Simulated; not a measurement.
**Zr2N: computed property card**

Zr$_{2}$N:
```cif
data_N2Zr4
_chemical_formula_sum 'Zr4 N2'
_space_group_name_H-M_alt 'P42/mnm'
_space_group_IT_number 136
_space_group_name_Hall '-P 4n 2n'
_cell_length_a 5.41414
_cell_length_b 5.41414
_cell_length_c 3.30339
_cell_angle_alpha 90.000
_cell_angle_beta 90.000
_cell_angle_gamma 90.000
loop_
_atom_site_label
_atom_site_type_symbol
_atom_site_symmetry_multiplicity
_atom_site_Wyckoff_symbol
_atom_site_fract_x
_atom_site_fract_y
_atom_site_fract_z
_atom_site_occupancy
Zr1 Zr 4 f 0.29653 0.29653 0.00000 1
N1 N 2 a 0.00000 0.00000 0.00000 1
```

Space group P4_2/mnm (No. 136), anti-rutile; conventional cell a = 5.414 Å, b = 5.414 Å, c = 3.303 Å, α = 90.00°, β = 90.00°, γ = 90.00°.

Method: r²SCAN (plane waves, PAW). Structure relaxed to zero pressure with the same functional. Other levels are named where they apply.

**Cell and energy**

- Volume per atom: 16.14 Å³
- Density: 6.74 g/cm³
- Formation energy from the elements (no fitted shifts): -1.38 eV/atom

**Electronic structure**

- Electronic character: metallic (no gap)
- Density of states at the Fermi level: 0.46 states/eV per atom (mean over ±0.08 eV)
- Gap with spin–orbit coupling: none (metallic)

**Mechanics**

- Bulk modulus (Birch–Murnaghan fit): 183 GPa
- Pressure derivative B′: 4.1

**Phonons**

Highest zone-centre frequency: 537 cm^-1
Zone-centre stability: no imaginary mode at Γ

**Charges**

- Bader charges = Zr +1.00, N -2.00 e

The workflow started from a Materials Project entry (that database holds measured and hypothetical structures alike); the Crystallography Open Database copy checked does not list it. Its standing as an ambient phase is unchecked. Symmetry was held in the r²SCAN relaxation. No spin polarisation was allowed. As this level gives no gap, phonon frequencies hold no LO–TO term and depend on the k-mesh and smearing (Fermi–Dirac, 0.1 eV here). The references are the lowest solids computed at this level, not always the standard phases (solids in place of the gases). Scalar-relativistic: spin–orbit coupling is off unless named, which matters more the heavier the elements.

Potentials: the later of the program's two PAW sets.
